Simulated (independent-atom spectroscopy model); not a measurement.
**GdCo₁₂B₆: electron backscattering and penetration**

Material: GdCo₁₂B₆, density 8.311 g/cm³ (from a DFT-relaxed cell). Monte Carlo simulation with 6000 electron tracks, free-atom Dirac elastic cross sections and the Joy-Luo stopping power; no straggling, secondaries or channelling.

Input settings:

```yaml
task: "sem"
elements: ["Gd", "Co", "B"]
counts: [1, 12, 6]
density: 8.311   # g/cm^3
beam_energy: [2, 3, 5]   # keV
tilt: 0   # deg
```

Beam tilt 0° from the normal.

```
beam (keV)  backscatter coefficient  mean exit energy / beam energy  depth holding 99 % of tracks (nm)  median deposition depth (nm)  radius holding 90 % of exits (nm)
         2                     0.29                            0.68                                 31                           9.4                                 15
         3                     0.29                            0.69                                 54                            17                                 27
         5                     0.29                            0.69                                120                            37                                 60
```

Run: 0.36 s of CPU time on 1 thread of Intel(R) Xeon(R) Processor @ 2.60GHz (shared host), peak memory 0.87 GiB.
